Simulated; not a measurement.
Relaxed WN (space group P-6m2):

```
WN
1.0
    5.65805     0.00000     0.00000
   -1.41451     2.45001     0.00000
    2.82902     0.00000     2.85511
N W
2 2
Cartesian
 -1.41451   2.45001   0.00000
  1.41451   2.45001   0.00000
  5.65805   1.63334   1.42755
  2.82902   1.63334   1.42755
```

The atoms are displaced by Q × the pattern below (from a DFPT mode at L = (0.5, 0.0, 0.5), largest move 1; Q in Å), at fixed cell. (q is in reciprocal vectors of the primitive cell; the cell shown is doubled to hold the pattern.)

```
atom       x       y      z
----  ------  ------  -----
W3     0.500  -0.866  0.000
W4    -0.500   0.866  0.000
```

Atoms not listed stay in place.

Level of theory: LDA (plane waves to 420 eV, PAW, scalar-relativistic). k mesh 19×19×19 (Γ-centred), Fermi-Dirac smearing 0.05 eV. Energies are smeared free energies. With partly filled bands, energies and forces of such displacements shift with the k mesh and the smearing. Spin-orbit coupling is left out, though W is heavy. The PAW data are the program's earlier set. WN is run without spin polarisation. WN was relaxed with its symmetry unable to fall. ΔE is measured from the undisplaced structure. The last digit holds for this mesh only.

| Q (Å) | ΔE (meV/cell) |
|---|---|
| -0.1000 | 81.7 |
| -0.0833 | 51.2 |
| -0.0667 | withheld |
| -0.0500 | 14.4 |
| -0.0333 | 5.5 |
| -0.0167 | 1.2 |
| 0.0000 | 0.0 |
| 0.0167 | 1.2 |
| 0.0333 | 5.5 |
| 0.0500 | 14.4 |
| 0.0667 | withheld |
| 0.0833 | 51.2 |
| 0.1000 | 81.7 |

Fit an even polynomial form (powers 2, 4, 6) to the given rows and predict ΔE at Q = -0.0667.

Least squares on the 11 given rows: ΔE = (4509)·Q² + (523100)·Q⁴ + (-1.570e7)·Q⁶, in meV/cell with Q in Å; root-mean-square residual 0.08 meV/cell. At -0.0667 the fit gives 29.0 meV/cell; the calculation gives 29.2 meV/cell, so the interpolation is off by -0.2 (-0.7 %). The quadratic term alone would give 20.1 meV/cell.

(A displaced cell: forces are minus the slopes of the energy, force constants its curvatures, and phonons follow from these.)
